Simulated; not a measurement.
Input:

MgZn2O3:
```
MgZn2O3
1.0
    3.00609     0.00000     0.00000
   -1.50304     2.60335     0.00000
    0.00000     0.00000     7.34129
Mg Zn O
1 2 3
Cartesian
  0.00000   0.00000   0.00000
  0.00000   1.73557   4.90619
  1.50304   0.86778   2.43510
  0.00000   1.73557   1.18458
  1.50304   0.86778   6.15671
  0.00000   0.00000   3.67065
```

This is the r²SCAN-relaxed structure.

Q: All from DFT-r²SCAN with PAW potentials, unless another level is named. Predict the electronic dielectric constant ε∞ (DFPT).

A: 4.07 (xx = yy), 3.98 (zz).

Q: Give the static dielectric constant ε0 (ions relaxed, cell fixed).

A: 19.1 (xx = yy), 16.4 (zz).

Q: Give the Born charges (a third of the trace).

A: Mg +2.18, Zn +2.28, O -2.28 to -2.23 e.

Q: Next, the Bader charges?

A: Mg +1.75, Zn +1.33, O -1.53 to -1.34 e.

Space group P-3m1. The first step of the workflow began from a Materials Project structure, measured or hypothetical; the Crystallography Open Database copy checked does not list it. With Mg and Zn taken as one species the cell has the higher symmetry Fm-3m, so it may be an ordered model of a mixed-site phase. Whether it is the stable phase at ambient conditions was not checked. Symmetry was held in the r²SCAN relaxation; of distortions, only those at the zone centre were tested.

Potentials: the later of the program's two PAW sets.
